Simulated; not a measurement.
Relaxed candidate structures of BaS:

A. Fm-3m (No. 225), cF8, rock salt type; a = 6.4282 Å, b = 6.4282 Å, c = 6.4282 Å, α = 90.00°, β = 90.00°, γ = 90.00°; S 4a (0.000, 0.000, 0.000); Ba 4b (0.500, 0.500, 0.500)

B. F-43m (No. 216), cF8, zinc blende type; a = b = c = 7.0356 Å, α = β = γ = 90.00°; S 4c (0.250, 0.250, 0.250); Ba 4a (0.000, 0.000, 0.000)

Q: Order them by energy per atom (lowest first) at the level PBE (plane waves to 420 eV, PAW, scalar-relativistic).

A: A (reference, the lowest of the structures calculated here), B (+229 meV/atom)

Q: Give each candidate's band gap.

A: No candidate is metallic. A: 2.23 eV (no spin-orbit coupling); B: 2.75 eV (no spin-orbit coupling).

Each run could gain symmetry but not lose that of its start, so entries can be saddle points. From databases, or of a type measured for this composition: Fm-3m, cF8, rock salt type; the others are generated cells (placed on structure types, drawn at random, substituted or restacked) that were not matched to a known phase here. Static energies at zero pressure. Each cell has its own k-point mesh; energy differences are given only to the digits this allows. No spin polarisation in the result.
